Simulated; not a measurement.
A starting guess for Ir:

```yaml
crystal:
  lattice:
    - [0.00000, 1.92000, 1.92000]
    - [1.92000, 0.00000, 1.92000]
    - [1.92000, 1.92000, 0.00000]
  atoms:
    - { symbol: Ir, position: [0.00000, 0.00000, 0.00000] }
```

### Question
What pressure does LDA in a plane-wave PAW code find here?

### Answer
-8.8 GPa.

### Question
Cell and atoms are relaxed under the start's symmetry. What changes?

### Answer
The volume shrinks by 2.3 % and the energy changes by -9 meV/atom; space group Fm-3m. Structure at the end of this first relaxation, on a 15×15×15 k-mesh:
```yaml
crystal:
  lattice:
    - [0.00000, 1.90533, 1.90533]
    - [1.90533, 0.00000, 1.90533]
    - [1.90533, 1.90533, 0.00000]
  atoms:
    - { symbol: Ir, position: [0.00000, 0.00000, 0.00000] }
```

The cell was relaxed with LDA under the symmetry of its start. The run is not spin-polarised. Scalar-relativistic: spin–orbit coupling is off unless named, which matters more the heavier the elements.

Potentials: the later of the program's two PAW sets.
